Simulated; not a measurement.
A run. Input:

Input:
```yaml
crystal:
  lattice:
    - [-4.1348846715, 4.1348846715, 1.3542170617]
    - [4.1348846715, -4.1348846715, 1.3542170617]
    - [4.1348846715, 4.1348846715, -1.3542170617]
  atoms:
    - { symbol: Al, position: [0.8528520657, 0.3528520657, 0.2057041313] }
    - { symbol: Al, position: [0.1471479343, 0.6471479343, 0.7942958687] }
    - { symbol: Al, position: [0.3528520657, 0.1471479343, 0.5] }
    - { symbol: Al, position: [0.6471479343, 0.8528520657, 0.5] }
kpoints:
  mp_grid: { grid: [16, 16, 16] }
basis: { xc_grid: 2 }
hamiltonian:
  xc: pbe
  pseudopotentials: { kind: paw }
scf:
  occupations: { method: gaussian, width: 0.1 }
relax:
  f_tol: 0.01
  max_steps: 60
  cell: { stress_tol: 0.008 }
output: { eigenvalues: true }
```

Output (shortened):

```
basis.fft_grid_basis auto: the FFT boxes are laid along the combinations [[1, 1, 0], [0, 1, 0], [0, 0, 1]] of the cell's own vectors, 2.708, 6.002 and 6.002 Å …
Pseudopotential: Al, paw, valence charge 3
Functional definition: PBE
Crystal: 4 atoms, lattice volume = 92.614 Å³
Basis set: ecut = 420 eV, 1809 PW (Γ), FFT grids on a1+a2, a2, a3, exchange–correlation on 40×90×90 points (8 copies of the dense FFT grid, shifted against one another)
Bands: 10, of which v1, the nominal top of the filled ones, is band 6 counted from 1 (5 counted from 0)
Symmetry: 16 space group operations
Space group: I4/mcm (ITA 140), of the structure as read, at distance tolerance 4.5e-5 Å
k-points: 349 of 4096
SCF 1 converged in 6 iterations: F = -2149.074436 eV  dr2 = 9.41e-11
relax step   1: F+E_penalty+E_count = -2149.07443578 eV  Δ(F+E_penalty+E_count) = +0.000e0 eV  max|allowed force component| = 1.163e-2 eV/Å  Δτ_max = 0.0000 Å  P = +0.145 GPa  Ω = 92.614 Å³  (6 SCF iters, dr2 threshold 1.00e-7 eV, accepted)
Crystal: 4 atoms, lattice volume = 92.099 Å³
Basis set: ecut = 420 eV, 1793 PW (Γ), FFT grids on a1+a2, a2, a3, exchange–correlation on 40×90×90 points (8 copies of the dense FFT grid, shifted against one another)
SCF 2 converged in 4 iterations: F = -2149.088071 eV  dr2 = 5.73e-8
relax step   2: F+E_penalty+E_count = -2149.08807114 eV  Δ(F+E_penalty+E_count) = -1.364e-2 eV  max|allowed force component| = 6.101e-3 eV/Å  Δτ_max = 0.0028 Å  P = +0.145 GPa  Ω = 92.099 Å³  energy of the carried Pulay correction = +1.505e-4 eV  (4 SCF …
Crystal: 4 atoms, lattice volume = 92.318 Å³
SCF 3 converged in 4 iterations: F = -2149.088189 eV  dr2 = 2.73e-8
relax step   3: F+E_penalty+E_count = -2149.08818859 eV  Δ(F+E_penalty+E_count) = -1.174e-4 eV  max|allowed force component| = 2.024e-3 eV/Å  Δτ_max = 0.0008 Å  P = -0.005 GPa  Ω = 92.318 Å³  energy of the carried Pulay correction = +8.631e-5 eV  (4 SCF …
Crystal: 4 atoms, lattice volume = 92.310 Å³
SCF 4 converged in 4 iterations: F = -2149.088193 eV  dr2 = 1.06e-10
relax step   4: F+E_penalty+E_count = -2149.08819276 eV  Δ(F+E_penalty+E_count) = -4.169e-6 eV  max|allowed force component| = 1.949e-4 eV/Å  Δτ_max = 0.0002 Å  P =  0.000 GPa  Ω = 92.310 Å³  energy of the carried Pulay correction = +8.874e-5 eV  (4 SCF …
Crystal: 4 atoms, lattice volume = 92.310 Å³
Basis set: ecut = 420 eV, 1793 PW (Γ), FFT grids on a1+a2, a2, a3, exchange–correlation on 40×80×80 points (8 copies of the dense FFT grid, shifted against one another)
SCF 5 converged in 6 iterations: F = -2149.088205 eV  dr2 = 1.83e-14
relax step   5: F+E_penalty+E_count = -2149.08820536 eV  Δ(F+E_penalty+E_count) = -1.260e-5 eV  max|allowed force component| = 2.149e-4 eV/Å  Δτ_max = 0.0000 Å  P = +0.000 GPa  Ω = 92.310 Å³  stress off target by 1.31e-2 GPa  SCF on the basis re-selected at …
Crystal: 4 atoms, lattice volume = 92.306 Å³
SCF 6 converged in 4 iterations: F = -2149.088207 eV  dr2 = 1.37e-11
relax step   6: F+E_penalty+E_count = -2149.08820704 eV  Δ(F+E_penalty+E_count) = -1.680e-6 eV  max|allowed force component| = 8.827e-6 eV/Å  Δτ_max = 0.0000 Å  P = +0.000 GPa  Ω = 92.306 Å³  energy of the carried Pulay correction = +9.392e-7 eV  (4 SCF …
Crystal: 4 atoms, lattice volume = 92.306 Å³
SCF 7 converged in 8 iterations: F = -2149.088207 eV  dr2 = 2.92e-14
relax step   7: F+E_penalty+E_count = -2149.08820673 eV  Δ(F+E_penalty+E_count) = +3.105e-7 eV  max|allowed force component| = 8.051e-6 eV/Å  Δτ_max = 0.0000 Å  P = +0.000 GPa  Ω = 92.306 Å³  stress off target by 5.88e-4 GPa  SCF on the basis re-selected at …
SCF converged after 8 iterations
Free energy (F): -2149.088207 eV
Harris-Foulkes:  -2149.088207 eV  (|F-HF|=0.00e0)
Internal energy: -2149.080846 eV  (E = F + TS)
E sigma→0 (E₀):  -2149.084526 eV
Entropy (-TS):   -0.007361 eV (-1.840 meV/atom)
Fermi energy:    4.471215 eV
--- Per-component energies (eV) ---
  E_band       = 6.029499
  E_kinetic    = 86.761857
  E_local      = -56.918039  (includes V_loc(G=0)·N_el)
  E_nonlocal   = 42.494637
  E_hartree    = 30.243037
  E_xc         = -156.026512
  E_vxc        = -111.881753  (∫ρ·V_xc dr)
  E_paw        = -1869.637291  (= ΣΔE_a)
  E_vpaw       = -14.913269  (= ΣTr[D̂ρ^β])
  E_aug_tail   = -0.000008  (compensation charges beyond the density's cutoff)
  E_ewald      = -225.998527
  E_smearing   = -0.007361  (= −TS)
  E_closure    = 0.000000  (closes the sum)
  Σ components = -2149.088207   (vs F -2149.088207, Δ=0.00e0)
--- Forces (eV/Å), atoms counted from 1 ---
  atom   1  Al     0.00000805     0.00000805     0.00000000
  atom   2  Al    -0.00000805    -0.00000805     0.00000000
  atom   3  Al    -0.00000805     0.00000805     0.00000000
  atom   4  Al     0.00000805    -0.00000805     0.00000000
  max |Σ_I F_I| component: 1.30e-18 eV/Å
--- Stress (GPa, compression-positive) ---
       -0.000216       0.000000       0.000000
        0.000000      -0.000216       0.000000
        0.000000       0.000000       0.000588
  P = ⅓ Tr σ = 0.0001 GPa (0.001 kbar)
--- Band table (eV; the first three rows and the last of 349) ---
  k-point 0: bands = ["-5.3479", "-1.5662", "-0.7886", "-0.7886", "0.5934", "3.6140", "5.6082", "5.6082", "7.7072", "11.7545"]
  k-point 1: bands = ["-5.3351", "-1.6956", "-0.7812", "-0.7248", "0.6900", "3.5252", "5.5481", "5.7353", "7.8033", "11.0107"]
  k-point 2: bands = ["-5.2974", "-1.9763", "-0.7597", "-0.6218", "0.9598", "3.3108", "5.4005", "6.0648", "8.0514", "10.1752"]
  k-point 348: bands = ["-4.1900", "-3.2409", "-3.2409", "1.1268", "3.8728", "3.8728", "5.0420", "6.1806", "7.4758", "9.3066"]
--- Relaxed structure (5 steps of the walk, 5 accepted, 2 SCFs on fresh bases) ---
  F+E_penalty+E_count = -2149.08820673 eV   max|allowed force component| = 8.051e-6 eV/Å   (the final SCF, on the basis selected at the relaxed cell)
  cell:  # Å, volume = 92.3064 Å³
    - [-4.094057294564055, 4.094057294564055, 1.3767781224249283]
    - [4.094057294564055, -4.094057294564055, 1.3767781224249283]
    - [4.094057294564055, 4.094057294564055, -1.3767781224249283]
  atoms:
    - { symbol: Al, position: [0.8525602723125443, 0.3525602723125444, 0.2051205446250887] }
    - { symbol: Al, position: [0.14743972768745559, 0.6474397276874554, 0.7948794553749112] }
    - { symbol: Al, position: [0.35256027231254433, 0.14743972768745564, 0.5] }
    - { symbol: Al, position: [0.6474397276874556, 0.8525602723125443, 0.49999999999999994] }
```

Cost: roughly 2.7 core-minutes on shared cores.

The start of the workflow was typed in or built on a structure type; neither database checked (COD, Materials Project) lists it. It is not the phase usual at ambient conditions (space group No. 225). The cell was relaxed with PBE under the symmetry of its start; whether a distortion lowers the energy is not shown.

Potentials: the later of the program's two PAW sets.

The program is a plane-wave DFT code.
